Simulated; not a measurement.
Input file for the unnamed code:

Unnamed-code input:
```yaml
crystal:
  lattice:
    - [3.4824562705, 0.0, 0.0]
    - [-1.7412281352, 3.0158955978, 0.0]
    - [0.0, 0.0, 5.5856877395]
  atoms:
    - { symbol: Gd, position: [0.3333333333, 0.6666666667, 0.5], spin: 7.37 }
    - { symbol: Gd, position: [0.6666666667, 0.3333333333, 0.0], spin: -7.37 }
kpoints:
  mp_grid: { grid: [14, 14, 8] }
basis: { xc_grid: 2 }
hamiltonian:
  xc: lda
  pseudopotentials: { paw: { folder: ./paw }, kind: paw }
magnetization: { spin_polarized: true }
scf:
  occupations: { method: gaussian, width: 0.1 }
relax:
  f_tol: 0.01
  max_steps: 60
  cell: { stress_tol: 0.008 }
output: { eigenvalues: true, populations: true }
```

Output (shortened):

```
Relaxation: its limit of steps is 60 (relax.max_steps)
Gd: projections on atomic orbitals take those of the free atom [Kr 4d10] 4f7 5s2 5p6 5d1 6s2, of charge +0.00 (hamiltonian.pseudopotentials.projection_atoms) …
Pseudopotentials: kind: paw
Pseudopotential: Gd, paw, valence charge 18
Functional definition: SPW92
Crystal: 2 atoms, lattice volume = 58.665 Å³
Basis set: ecut = 420 eV, 1117 PW (Γ), exchange–correlation on 48×48×80 points (8 copies of the dense FFT grid, shifted against one another)
Bands: 31, of which v1, the nominal top of the filled ones, is band 18 counted from 1 (17 counted from 0)
Symmetry: 12 space group operations
Space group: P-6m2 (ITA 187), of the structure as read, at distance tolerance 3.9e-5 Å
k-points: 120 of 1568 (time reversal used)
PAW frozen core: Gd, regenerated for the run's functional, and the local potential with it
Initial density: superposition of atomic densities (chi_scale 0.1, normalization cell)
Starting moments: Σ|m| = 14.74 μB on 2 of 2 sites
Starting magnetic order: antiferromagnet; an inversion exchanges its spin sublattices: spin-degenerate at every k-point
Initial wavefunctions: pseudopotential atomic-orbital guess
Eigensolver: davidson
Functional: x = slater, c = lda
Mixer restart at iter 1: flushing history
all-band conjugate gradients solve this SCF's bands
spin=Collinear: Kerker preconditioning applied to the charge; magnetization (m = ρ↑ − ρ↓) channel mixes plain (no charge-response kernel on spin).
SCF 1 converged in 11 iterations: F = -18254.464382 eV  dr2 = 1.51e-9
relax step   1: F+E_penalty+E_count = -18254.46438171 eV  Δ(F+E_penalty+E_count) = +0.000e0 eV  max|allowed force component| = 1.966e-17 eV/Å  Δτ_max = 0.0000 Å  P = -0.575 GPa  Ω = 58.665 Å³  (11 SCF iters, dr2 threshold 1.00e-7 eV, accepted)
density extrapolation: transplant  |δρ|_rms = 2.678e-1 e/Å³  SAD shift = 9.248e-3 e/Å³
Crystal: 2 atoms, lattice volume = 57.840 Å³
Basis set: ecut = 420 eV, 1105 PW (Γ), exchange–correlation on 48×48×80 points (8 copies of the dense FFT grid, shifted against one another)
Initial density: handed on by an earlier stage of this run
Starting moments: Σ|m| = 14.74 μB on 2 of 2 sites; this step starts from the density that it was given
Initial wavefunctions: those handed on with the density
spin=Collinear: Kerker preconditioning applied to the charge; magnetization (m = ρ↑ − ρ↓) channel mixes plain (no charge-response kernel on spin).
SCF 2 converged in 7 iterations: F = -18254.466690 eV  dr2 = 3.56e-8
relax step   2: F+E_penalty+E_count = -18254.46668979 eV  Δ(F+E_penalty+E_count) = -2.308e-3 eV  max|allowed force component| = 8.095e-18 eV/Å  Δτ_max = 0.0000 Å  P = -0.013 GPa  Ω = 57.840 Å³  energy of the carried Pulay correction = +5.819e-5 eV  (7 SCF …
density extrapolation: transplant  |δρ|_rms = 2.696e-1 e/Å³  SAD shift = 1.470e-3 e/Å³
Crystal: 2 atoms, lattice volume = 57.807 Å³
spin=Collinear: Kerker preconditioning applied to the charge; magnetization (m = ρ↑ − ρ↓) channel mixes plain (no charge-response kernel on spin).
SCF 3 converged in 6 iterations: F = -18254.466759 eV  dr2 = 4.01e-8
relax step   3: F+E_penalty+E_count = -18254.46675946 eV  Δ(F+E_penalty+E_count) = -6.967e-5 eV  max|allowed force component| = 7.170e-17 eV/Å  Δτ_max = 0.0000 Å  P = +0.008 GPa  Ω = 57.807 Å³  energy of the carried Pulay correction = +6.076e-5 eV  (6 SCF …
density extrapolation: transplant  |δρ|_rms = 2.696e-1 e/Å³  SAD shift = 1.516e-4 e/Å³
Crystal: 2 atoms, lattice volume = 57.817 Å³
spin=Collinear: Kerker preconditioning applied to the charge; magnetization (m = ρ↑ − ρ↓) channel mixes plain (no charge-response kernel on spin).
SCF 4 converged in 7 iterations: F = -18254.466759 eV  dr2 = 2.63e-10
relax step   4: F+E_penalty+E_count = -18254.46675941 eV  Δ(F+E_penalty+E_count) = +4.985e-8 eV  max|allowed force component| = 3.238e-17 eV/Å  Δτ_max = 0.0000 Å  P = +0.000 GPa  Ω = 57.817 Å³  energy of the carried Pulay correction = +6.008e-5 eV  (7 SCF …
Crystal: 2 atoms, lattice volume = 57.817 Å³
Initial wavefunctions: pseudopotential atomic-orbital guess (no wavefunctions were taken with the density)
spin=Collinear: Kerker preconditioning applied to the charge; magnetization (m = ρ↑ − ρ↓) channel mixes plain (no charge-response kernel on spin).
SCF 5 converged in 9 iterations: F = -18254.466700 eV  dr2 = 2.60e-15
relax step   5: F+E_penalty+E_count = -18254.46669968 eV  Δ(F+E_penalty+E_count) = +5.973e-5 eV  max|allowed force component| = 2.544e-17 eV/Å  Δτ_max = 0.0000 Å  P = +0.000 GPa  Ω = 57.817 Å³  stress off target by 1.45e-4 GPa  SCF on the basis re-selected at …
the relaxation's final electronic state is not compared with the one that a single-point calculation of its input finds at the relaxed geometry …
SCF converged after 9 iterations
Stability not checked: this state was not tested for a lower state beside it, because too few of the mixer's solves of this state at the end of the SCF gave a …
Magnetization:  0.0000 μB (18.0000 up, 18.0000 down)
Absolute magnetization: 14.5905 μB (∫|ρ↑−ρ↓|, with the PAW one-centre terms)
Spin contamination: 7.1650 ħ² per cell (⟨S²⟩ above its minimum at these occupations)
Per-site moments (μB) at R_I (Å): [(7.153128966754748, 1.4079619048756626), (-7.153128970433636, 1.4079619048756626)]
Free energy (F): -18254.466700 eV
Harris-Foulkes:  -18254.466700 eV  (|F-HF|=3.64e-12)
Internal energy: -18254.453869 eV  (E = F + TS)
E sigma→0 (E₀):  -18254.460284 eV
Entropy (-TS):   -0.012831 eV (-6.415 meV/atom)
Fermi energy:    13.736798 eV
--- Per-component energies (eV) ---
  E_band       = 2.366885
  E_kinetic    = 715.451935
  E_local      = -4183.799840  (includes V_loc(G=0)·N_el)
  E_nonlocal   = 920.075035
  E_hartree    = 1721.275929
  E_xc         = -428.535190
  E_vxc        = -433.223074  (∫ρ·V_xc dr)
  E_paw        = -12611.548117  (= ΣΔE_a)
  E_vpaw       = -458.689031  (= ΣTr[D̂ρ^β])
  E_aug_tail   = 0.000001  (compensation charges beyond the density's cutoff)
  E_ewald      = -4389.933989
  E_core_change = 2.560367  (= ΣΔE_core)
  E_smearing   = -0.012831  (= −TS)
  E_closure    =  0.000000  (closes the sum)
  Σ components = -18254.466700   (vs F -18254.466700, Δ=0.00e0)
--- Forces (eV/Å), atoms counted from 1 ---
  atom   1  Gd     0.00000000     0.00000000     0.00000000
  atom   2  Gd     0.00000000     0.00000000     0.00000000
  max |Σ_I F_I| component: 4.63e-18 eV/Å
--- Stress (GPa, compression-positive) ---
        0.000145       0.000000       0.000000
        0.000000       0.000145       0.000000
        0.000000       0.000000       0.000134
  P = ⅓ Tr σ = 0.0001 GPa (0.001 kbar)
  The stress holds the Pulay correction. Without it, at fixed plane waves, as pw.x and ABINIT print it: P = -0.0112 GPa
  The stress includes an estimate of the error left by incomplete SCF convergence (largest component 0.0000 GPa).
--- Band table (eV; the first three rows and the last of 240) ---
  k-point 0 ↑: bands = ["-31.0076", "-28.0302", "-8.6651", "-8.1075", "-8.1075", "-6.1459", "-5.7733", "-5.7733", "8.9909", "9.3942", "9.5213", "9.5213", "9.5217", "9.5727", "9.5727", "9.6061", "11.5566", "14.2064", "14.3254", "14.3901", "14.3901", "14.4617", …
  k-point 1 ↑: bands = ["-31.0074", "-28.0305", "-8.6463", "-8.1071", "-8.1071", "-6.1755", "-5.7739", "-5.7739", "9.1246", "9.3951", "9.5195", "9.5220", "9.5220", "9.5728", "9.5728", "9.6061", "11.5525", "14.1982", "14.3060", "14.3914", "14.3914", "14.4780", …
  k-point 2 ↑: bands = ["-31.0070", "-28.0314", "-8.5990", "-8.1061", "-8.1061", "-6.2483", "-5.7753", "-5.7753", "9.3943", "9.5049", "9.5143", "9.5237", "9.5237", "9.5728", "9.5728", "9.6061", "11.4947", "14.1496", "14.2576", "14.4007", "14.4007", "14.5119", …
  k-point 119 ↓: bands = ["-30.9307", "-27.9378", "-8.7298", "-8.5966", "-8.4495", "-6.4539", "-6.3124", "-6.1052", "9.4382", "9.5058", "9.5180", "9.5272", "9.5426", "9.5664", "9.5904", "12.9116", "12.9846", "13.4009", "13.6822", "14.1166", "14.3743", …
  band table: 31 of 31 bands, residual norms ≤ 1.0e-3 eV
--- Relaxed structure (4 steps of the walk, 4 accepted, 1 SCFs on fresh bases) ---
  F+E_penalty+E_count = -18254.46669968 eV   max|allowed force component| = 2.544e-17 eV/Å   (the final SCF, on the basis selected at the relaxed cell)
to start a new deck from the relaxed geometry:
  cell:  # Å, volume = 57.8170 Å³
    - [3.4775320406470196, -2.8826715409952753e-11, 0.0]
    - [-1.738766020298545, 3.0116310896890712, 0.0]
    - [0.0, 0.0, 5.520557085414456]
  atoms:
    - { symbol: Gd, position: [0.3333333333333333, 0.6666666666666665, 0.5] }
    - { symbol: Gd, position: [0.6666666666666665, 0.3333333333333332, 0.0] }
--- Löwdin populations: 2 sites ---
  site symbol       q [e]    m [muB]
     0     Gd     17.9816     7.3529
     1     Gd     17.9816    -7.3529
  spilling = 0.001020 (of n_electrons = 36.000000)
```

Cost: about 4 core-minutes (a rough figure) on shared cores.

Space group P6_3/mmc (hcp (Mg type)). The LDA relaxation kept the symmetry of its start, as lowered by the spin order. The runs shown start from the moments given; the last run of the workflow is antiferromagnetic, chosen from 5 collinear starts compared on coarse meshes (ties went to the first, and starts can fall back to one state), not a proven ground state. Textbook magnetic order: ferromagnetic. Caveat: open 4f shells can settle in a state that is not the lowest. No Hubbard U is applied. Point labels and valley counts follow the cell and symmetry of the run, lower than the named group. Spin–orbit coupling is left out wherever it is not named.

Potentials: the earlier of the program's two PAW sets. The files were generated under PBE; for other functionals the program regenerates the frozen cores, and for LDA and PBEsol the local potential too.

The unnamed code is a plane-wave DFT program.
